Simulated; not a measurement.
hypothetical Al2O3 (space group Amm2)

```xyz
5
Lattice="2.8227 0.0000 0.0000 0.0000 2.6630 4.1524 0.0000 -2.6630 4.1524" Properties=species:S:1:pos:R:3 pbc="T T T"
Al     0.0000     0.0000     0.7330
Al     1.4113     0.0000     6.1719
O      1.4113    -1.4711     5.2238
O      1.4113     1.4711     5.2238
O      0.0000     0.0000     7.2170
```

The volume is varied about the relaxed value V₀ at fixed cell shape. The atoms relax within the cell's symmetry.

Method: PBEsol (plane waves to 420 eV, PAW, scalar-relativistic). k mesh 12×8×8 (Γ-centred), Fermi-Dirac smearing 0.05 eV. The energy includes the smearing's −TS. Al2O3 was placed on the given prototype; in this space group it isn't among the measured cells at hand, so it is a hypothetical phase, unless it forms under other conditions; the measured ambient cells at hand have space group No. 167. Al2O3 was relaxed with its symmetry unable to fall. The relaxation of Al2O3 began in Cc and ended in this group. ΔE is measured from the relaxed starting cell.

**Question.** Predict the ΔE (meV/atom) at V/V₀ = 0.900, 0.967, 0.983, 1.033, 1.050.

**Answer.** 
| V/V₀ | ΔE (meV/atom) |
|---|---|
| 0.900 | 69.7 |
| 0.967 | 6.9 |
| 0.983 | 1.7 |
| 1.033 | 6.3 |
| 1.050 | 13.7 |

(A scan under strain: stresses follow from slopes of the energy per volume, elastic moduli from its curvatures.)
